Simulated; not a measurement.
# A decomposition energy, worked out: Sn2H6Pt

Method: DFT PBE, scalar-relativistic, plane waves, PAW. All cells share a 420 eV cutoff and Γ-centred k meshes spaced at most about 0.3 Å⁻¹ (about 0.25 or finer for metals, 2π included). No spin polarisation.

Formation energies are uncorrected and refer to the elements' standard structures at the same level (H₂ as a molecule). The references include grey tin.

All energies are static (0 K, no zero-point motion). These runs have no spin–orbit coupling, which can matter for Pt. With hydrogen, zero-point motion can shift formation energies by some tens of meV/atom.

A trial structure of Sn2H6Pt (reached from: ordered vacancies on the cation sites of perovskite; relaxed: space group Fm-3m (No. 225), a = 7.787 Å) has a formation energy of 0.337 eV/atom. At its composition the lowest mixture among the elements and 6 reference phases computed alike (others may be missing) consists of these:

| phase | source | ΔE_f (eV/atom) |
| --- | --- | --- |
| H2 (gas) | element | 0.000 |
| Sn2Pt (Fm-3m) | COD | -0.443 |

Q: Write the balanced decomposition and find its energy per atom, per formula unit and per mole of formula units.

A: Balancing Sn, H and Pt gives Sn2H6Pt → 3 H2 + Sn2Pt. The left side holds 9 atoms, and the products take 6/9 (H2) and 3/9 (Sn2Pt) of them. The mixture therefore lies at 6/9 × (0.000) + 3/9 × (-0.443) = -0.148 eV/atom. The reaction energy is -0.148 − (0.337) = -0.485 eV/atom. Times 9 atoms that is -4.365 eV per Sn2H6Pt, and times 96.485 it is -421 kJ per mole of Sn2H6Pt. Decomposition is downhill, so the trial structure is unstable against this mixture. Entropy of the gas would favour the products further at finite temperature.
